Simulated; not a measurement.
A starting guess for HgTe:

```
CELL_PARAMETERS angstrom
      4.37206     0.00000     0.00000
      0.00000     4.37206     0.00000
      0.00000     0.00000     7.69835
ATOMIC_POSITIONS crystal
  Hg 0.00000 0.50000 0.00000
  Hg 0.50000 0.00000 0.50000
  Te 0.00000 0.00000 0.25000
  Te 0.00000 0.00000 0.75000
```

Q: What pressure does DFT-PBE with PAW potentials find here?

A: 1.8 GPa.

Q: Cell and atoms are relaxed under the start's symmetry. What changes?

A: The volume grows by 6.4 % and the energy changes by -12 meV/atom; space group P4_2/mmc. Structure at the end of this first relaxation, on a coarse k-mesh:
```
CELL_PARAMETERS angstrom
      4.47225     0.00000     0.00000
      0.00000     4.47225     0.00000
      0.00000     0.00000     7.82880
ATOMIC_POSITIONS crystal
  Hg 0.00000 0.50000 0.00000
  Hg 0.50000 0.00000 0.50000
  Te 0.00000 0.00000 0.25000
  Te 0.00000 0.00000 0.75000
```

A made-up cell: these elements were put on the sites of a structure type; neither database checked (COD, Materials Project) lists it. It is not the phase usual at ambient conditions (space group No. 216). The cell was relaxed with PBE under the symmetry of its start; its stability against distortions is not shown here. Scalar-relativistic: spin–orbit coupling is off unless named, which matters more the heavier the elements.

Potentials: the later of the program's two PAW sets.
